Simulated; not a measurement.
**Zone-centre modes in KRb2TlBr6**

Method: DFT PBE, scalar-relativistic, plane waves, PAW. Settings: plane waves to 420 eV, k-mesh 4×4×4 (Γ-centred), Gaussian smearing 0.05 eV. Spin–orbit coupling is left out, which can shift energies with elements as heavy as these. No spin polarisation.

Zero of the scan (relaxed at this level; it needn't be the usual structure):

```
K Rb Tl Br
1.0
     0.00000    5.91462    5.91462
     5.91462    0.00000    5.91462
     5.91462    5.91462    0.00000
K Rb Tl Br
1 2 1 6
Cartesian
  5.9146 5.9146 5.9146
  8.8719 8.8719 8.8719
  2.9573 2.9573 2.9573
  0.0000 0.0000 0.0000
  2.7770 5.9146 5.9146
  5.9146 5.9146 2.7770
  9.0522 5.9146 5.9146
  5.9146 2.7770 5.9146
  5.9146 9.0522 5.9146
  5.9146 5.9146 9.0522
```

Harmonic modes by finite displacements of 0.02 Å, without the LO–TO term.

**Question.** At this geometry, is the structure stable against these modes?

**Answer.** No: 9 modes are unstable, the strongest at 36i cm⁻¹.

**Question.** List the wavenumbers in cm⁻¹.

**Answer.** 36i, 36i, 36i, 26i, 26i, 26i, 20i, 20i, 20i, 0, 0, 0, 25, 25, 25, 57, 57, 57, 63, 63, 63, 109, 109, 124, 124, 124, 158, 158, 158, 158.

Cost: 1 run of about 1.5 core-minutes, on Intel Xeon Platinum 8488C (Sapphire Rapids) (shared hosts).